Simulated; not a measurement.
TmTe:
```
TmTe
1.0
    0.00000     3.14456     3.14456
    3.14456     0.00000     3.14456
    3.14456     3.14456     0.00000
Te Tm
1 1
Direct
  0.00000   0.00000   0.00000
  0.50000   0.50000   0.50000
```
Starting moments (μB, in the order of the atoms Te Tm): 0.0 1.1.

Relaxed with PBE (plane waves, PAW). Indices refer to the conventional cell of Fm-3m, a = b = c = 6.289 Å, α = β = γ = 90.00°.

Problem. Simulate the powder diffraction pattern (Cu Kα1, λ = 1.54056 Å; lines above 1 %) up to 2θ = 90°.

Solution. Simulated powder pattern, Cu Kα1, λ = 1.54056 Å (kinematic, ideal powder, no thermal factors, no anomalous dispersion; the 30 strongest lines at most, above 1 %, up to 2θ = 90°):

| 2θ (°) | d (Å) | I/Imax (%) | hkl |
|---|---|---|---|
| 24.50 | 3.631 | 4.6 | (111) |
| 28.36 | 3.145 | 100 | (200) |
| 40.54 | 2.224 | 78 | (220) |
| 47.93 | 1.896 | 2.9 | (311) |
| 50.21 | 1.816 | 28 | (222) |
| 58.67 | 1.572 | 13 | (400) |
| 64.53 | 1.443 | 1.2 | (331) |
| 66.42 | 1.406 | 36 | (420) |
| 73.74 | 1.284 | 27 | (422) |
| 87.71 | 1.112 | 8.8 | (440) |

The workflow started from an entry of the Crystallography Open Database (COD). Whether it is the stable phase at ambient conditions was not checked. Symmetry was held in the PBE relaxation; whether a distortion lowers the energy is not shown. Spin order of the final state: ferromagnetic, chosen from 3 collinear starts compared on coarse meshes (ties went to the first, and starts can fall back to one state), not a proven ground state. Caveat: open 4f shells can settle in a state that is not the lowest. The program gave a warning on the electronic state, which may not be the lowest. No Hubbard U is applied. Spin–orbit coupling is left out wherever it is not named.

Potentials: the later of the program's two PAW sets.
